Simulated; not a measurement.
## Eu on a Si site in Si, calculated

Computed with a plane-wave PAW code (scalar-relativistic, PAW set soft_2): PBE+U (Eu 6 eV), collinear spin, 420 eV cutoff, k-mesh 2×2×2 shifted by half a step. The host itself was relaxed with PBE.

The relaxed host crystal (Kohn–Sham gap 0.61 eV over the whole zone):

```
Si
1.0
     0.00000    2.73505    2.73505
     2.73505    0.00000    2.73505
     2.73505    2.73505    0.00000
Si
2
Direct
  0.25000 0.25000 0.25000
  0.00000 0.00000 0.00000
```

Supercell of 32 atoms, rows of the matrix [[-1,-1,-1],[-1,-1,3],[-1,3,-1]] times the cell vectors; Eu on a Si site at (0.250, 0.250, 0.250) in fractions of the cell above. Atoms are relaxed at the host's cell; charged cells sit in a uniform background.

Distances from the Eu atom (Å), by shell of the perfect crystal:

```csv
shell,perfect crystal,charge 0,charge -1,charge -2
4 Si,2.37,2.87,2.84,2.81
```

```tsv
charge	moment of the cell (μB)	moment on Eu (μB)	4f electrons on Eu	gap of the cell on the mesh (eV)	carriers
0	9.00	6.98	7.0	0.00	in a band of the host or near its edge
-1	8.00	6.90	7.0	0.00	in a band of the host or near its edge
-2	7.00	6.82	7.0	0.22	in a band of the host or near its edge
```

On this mesh the host's own supercell has a gap of 1.39 eV.

What do these numbers say about the valence and the carriers?

At charge -2 the moment fits Eu2+ (4f7), with the filled level at a band edge of the host, so this small cell can't tell a bound state from a carrier in the band, and no level is taken from it. At charges 0 and -1 a carrier lies in a band of the host or at its edge (levels aligned by the semicore states), so it isn't shown to be bound to the defect (semilocal functionals spread carriers too far and can miss a bound one), and no level is taken from those states.

No formation energy is given, since the elements' reference energies were found without the U used here.

Caveats: open f or d shells may hold a state above the lowest; at charge 0: bands were filled unevenly over the k points at some point of the run; at charge -1: bands were filled unevenly over the k points at some point of the run; semilocal functionals make gaps too small, which shifts levels too; small supercell, so energies and levels can be off by tenths of an eV; the atoms kept the symmetry of the start, so a distorted state could lie lower.

Cost: 7 of the runs behind this took 0.94 to 52 s of wall time each (median 4.1 s), on 8 threads of Arm Neoverse V1. For example: PBE cell relaxation (2 atoms), 0.94 s; PBE phonon run, 3 s; PBE single point (32 atoms), 4.1 s; PBE+U relaxation (3 runs, 32 atoms), 31 to 52 s each. Launch command: `dft run input.yaml --threads 8 --pin off --max-ram 16384MiB --backend cpu --events-out ev --progress --plain --runs-dir out`. This isn't a like-for-like benchmark. The machines were shared, and the program was a development build.
